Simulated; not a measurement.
Input file for the program:

Input:
```yaml
crystal:
  lattice:
    - [0.0, 3.0030736933, 3.0030736933]
    - [3.0030736933, 0.0, 3.0030736933]
    - [3.0030736933, 3.0030736933, 0.0]
  atoms:
    - { symbol: Li, position: [0.75, 0.75, 0.75] }
    - { symbol: Li, position: [0.25, 0.25, 0.25] }
    - { symbol: Se, position: [0.0, 0.0, 0.0] }
kpoints:
  mp_grid: { grid: [8, 8, 8] }
  band_path:
    path:
      - [[0.0, 0.0, 0.0], [0.5, 0.0, 0.5], [0.625, 0.25, 0.625]]  # Γ-X-U
      - [[0.375, 0.375, 0.75], [0.0, 0.0, 0.0], [0.5, 0.5, 0.5], [0.5, 0.25, 0.75], [0.5, 0.0, 0.5]]  # K-Γ-L-W-X
      - [VBM, CBM]
    npoints: 18
basis: { xc_grid: 2 }
hamiltonian:
  xc: pbe
  pseudopotentials: { kind: paw }
scf:
  n_extra_bands: 8
  convergence: { dr2_threshold: 0.0000000001 }
  occupations: { method: fixed }
checkpoint: { write: static.run }
output:
  forces: true
  stress: true
  eigenvalues: true
  cutoff_correction: 700 eV
  dos:
    e_range: [-15.0, 12.0]
    de: 0.05
    nscf_kmesh: { grid: [12, 12, 12] }
    projected: { site_lists: { cell: [Li, Se] } }
```

Output (shortened):

```
Pseudopotential: Li, paw, valence charge 3
Pseudopotential: Se, paw, valence charge 16
Functional definition: PBE
Crystal: 3 atoms, lattice volume = 54.166 Å³
Basis set: ecut = 420 eV, 1067 PW (Γ), exchange–correlation on 60×60×60 points (8 copies of the dense FFT grid, shifted against one another)
Bands: 19, of which v1, the nominal top of the filled ones, is band 11 counted from 1 (10 counted from 0)
Symmetry: 48 space group operations
Space group: Fm-3m (ITA 225), of the structure as read, at distance tolerance 3.8e-5 Å
k-points: 29 of 512
SCF iter   1: F=—  HF=-5882.266234 eV  |F-HF|=—  |Δ(HF+E_count)|=         —  Δρ=4.38e-4  dr2=9.81e-5  ethr=1.77e-3  ⟨swp⟩=4.0  Hψ=2143  notcnv=0  defer=131
preconditioner: auto → none
SCF iter   2: F=—  HF=-5882.266174 eV  |F-HF|=—  |Δ(HF+E_count)|=   5.94e-5  Δρ=3.53e-4  dr2=1.13e-4  ethr=4.46e-7  ⟨swp⟩=2.0  Hψ=1166  notcnv=0  defer=168
SCF iter   3: F=—  HF=-5882.266140 eV  |F-HF|=—  |Δ(HF+E_count)|=   3.38e-5  Δρ=1.68e-4  dr2=2.22e-5  ethr=4.46e-7  ⟨swp⟩=2.8  Hψ=752  notcnv=0  defer=129
SCF iter   4: F=—  HF=-5882.266146 eV  |F-HF|=—  |Δ(HF+E_count)|=   5.46e-6  Δρ=6.79e-5  dr2=3.72e-6  ethr=1.01e-7  ⟨swp⟩=2.0  Hψ=796  notcnv=0  defer=133
SCF iter   5: F=—  HF=-5882.266146 eV  |F-HF|=—  |Δ(HF+E_count)|=   6.16e-7  Δρ=3.24e-5  dr2=8.42e-7  ethr=1.69e-8  ⟨swp⟩=2.0  Hψ=569  notcnv=0  defer=81
SCF iter   6: F=—  HF=-5882.266145 eV  |F-HF|=—  |Δ(HF+E_count)|=   1.59e-6  Δρ=1.35e-5  dr2=1.50e-7  ethr=3.83e-9  ⟨swp⟩=2.4  Hψ=680  notcnv=0  defer=81
SCF iter   7: F=—  HF=-5882.266145 eV  |F-HF|=—  |Δ(HF+E_count)|=   6.78e-8  Δρ=3.55e-6  dr2=1.04e-8  ethr=6.80e-10  ⟨swp⟩=2.5  Hψ=671  notcnv=0  defer=81
SCF iter   8: F=—  HF=-5882.266145 eV  |F-HF|=—  |Δ(HF+E_count)|=   5.11e-9  Δρ=5.16e-7  dr2=2.20e-10  ethr=4.71e-11  ⟨swp⟩=2.5  Hψ=715  notcnv=0  defer=81
SCF iter   9: F=-5882.266145 eV  HF=-5882.266145 eV  |F-HF|=7.28e-12  |Δ(HF+E_count)|=  1.16e-10  Δρ=9.27e-8  dr2=7.21e-12  ethr=1.00e-12  ⟨swp⟩=9.0  Hψ=2630  notcnv=0
SCF 1 converged in 9 iterations: F = -5882.266145 eV  dr2 = 7.21e-12
NSCF: frozen V_eff on 16 k-points
NSCF: frozen V_eff on 16 k-points
NSCF: frozen V_eff on 16 k-points
NSCF: frozen V_eff on 5 k-points
NSCF: frozen V_eff on 5 k-points
NSCF: frozen V_eff on 5 k-points
NSCF: frozen V_eff on 5 k-points
NSCF: frozen V_eff on 5 k-points
NSCF: frozen V_eff on 3 k-points
NSCF: frozen V_eff on 129 k-points
NSCF: frozen V_eff on 72 k-points
SCF converged after 9 iterations
Free energy (F): -5882.266145 eV
Harris-Foulkes:  -5882.266145 eV  (|F-HF|=7.28e-12)
Internal energy: -5882.266145 eV  (E = F + TS)
E sigma→0 (E₀):  -5882.266145 eV
Estimated correction to a cutoff of 700 eV: -0.000717 eV
Fermi energy:    3.401096 eV
--- Per-component energies (eV) ---
  E_band       = -590.252294
  E_kinetic    = 164.169551
  E_local      = -3020.796853  (includes V_loc(G=0)·N_el)
  E_nonlocal   = -662.862693
  E_hartree    = 1431.338584
  E_xc         = -127.113168
  E_vxc        = -127.761076  (∫ρ·V_xc dr)
  E_paw        = -1952.992557  (= ΣΔE_a)
  E_vpaw       = 194.322209  (= ΣTr[D̂ρ^β])
  E_aug_tail   = -0.000436  (compensation charges beyond the density's cutoff)
  E_ewald      = -1714.008573
  E_smearing   =  0.000000  (= −TS)
  E_closure    =  0.000000  (closes the sum)
  Σ components = -5882.266145   (vs F -5882.266145, Δ=0.00e0)
  [band-id]    e_kinetic+e_local+e_nonlocal+2·e_hartree+e_vxc+e_vpaw+e_augmentation_tail = -590.252130   (vs E_band -590.252294, Δ=1.64e-4)
--- Forces (eV/Å), atoms counted from 1 ---
  atom   1  Li     0.00000000     0.00000000     0.00000000
  atom   2  Li     0.00000000     0.00000000     0.00000000
  atom   3  Se     0.00000000     0.00000000     0.00000000
  max |Σ_I F_I| component: 3.70e-17 eV/Å
--- Stress (GPa, compression-positive) ---
        0.003895       0.000000       0.000000
        0.000000       0.003895       0.000000
        0.000000       0.000000       0.003895
  P = ⅓ Tr σ = 0.0039 GPa (0.039 kbar)
--- Band table (eV; the first three rows and the last of 29) ---
  k-point 0: bands = ["-42.1847", "-42.1847", "-42.1847", "-42.1806", "-42.1806", "-41.2986", "-41.2748", "-7.9899", "3.4011", "3.4011", "3.4011", "6.7791", "9.0293", "9.0293", "9.0293", "14.0047", "14.0047", "14.3228", "14.3228"]
  k-point 1: bands = ["-42.1848", "-42.1847", "-42.1847", "-42.1806", "-42.1806", "-41.2976", "-41.2755", "-7.9416", "2.7506", "3.3094", "3.3094", "7.2698", "9.2576", "9.2576", "9.3901", "12.7945", "12.7945", "14.4200", "16.1158"]
  k-point 2: bands = ["-42.1852", "-42.1847", "-42.1847", "-42.1806", "-42.1806", "-41.2948", "-41.2777", "-7.8188", "1.6477", "3.1124", "3.1124", "7.9220", "9.5698", "9.5698", "10.2836", "12.4418", "12.4418", "14.7696", "18.0676"]
  k-point 28: bands = ["-42.1853", "-42.1853", "-42.1845", "-42.1806", "-42.1805", "-41.2854", "-41.2854", "-7.5107", "1.5047", "1.5047", "1.6538", "8.5558", "9.7854", "11.4335", "11.4335", "14.4669", "14.4669", "15.4235", "17.1747"]
```

Cost: roughly 12 core-seconds on shared cores.

The PBE relaxation kept the symmetry of its start. Spin–orbit coupling is left out wherever it is not named.

Potentials: the later of the program's two PAW sets.

The program is a plane-wave DFT code.
